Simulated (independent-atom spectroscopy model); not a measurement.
**X-ray reflectivity of MoS₂ / GaN / InP**

Simulated: specular X-ray reflectivity by Parratt recursion with Névot-Croce roughness and Henke factors; no beam divergence or background; θ is the grazing angle of incidence, not 2θ. Photon energy 8047.8 eV; layers from the top.

```tsv
layer	density (g/cm³)	thickness (nm)	roughness of its top (nm)
MoS₂	4.83	16.2	0.97
GaN	6	3.67	0.39
InP	4.81	substrate	0.82
```

```csv
θ (°),log₁₀ R
0.1,-0.02
0.15,-0.03
0.2,-0.04
0.25,-0.06
0.3,-0.17
0.35,-1.15
0.4,-1.28
0.45,-1.48
0.5,-2.27
0.55,-2.48
0.6,-2.19
0.65,-2.40
0.7,-3.09
0.75,-3.56
0.8,-3.08
0.85,-3.11
0.9,-3.52
0.95,-4.27
1,-4.15
1.05,-3.98
1.1,-4.13
1.15,-4.45
1.2,-4.77
1.25,-5.07
1.3,-5.27
1.35,-5.09
1.4,-4.98
1.45,-5.17
1.5,-5.84
1.55,-6.67
1.6,-5.62
1.65,-5.44
1.7,-5.61
1.75,-6.09
1.8,-6.40
1.85,-6.10
1.9,-6.01
1.95,-6.16
2,-6.47
2.05,-6.72
2.1,-6.69
2.15,-6.65
2.2,-6.72
2.25,-6.89
2.3,-7.06
2.35,-7.12
2.4,-7.12
2.45,-7.14
2.5,-7.22
2.55,-7.31
```

The reflectivity stays below one half from 0.35° on. Away from its ends the grid shows 7 minima deeper than 0.02 in log₁₀ R, and log₁₀ R is -7.3 at 2.55°.
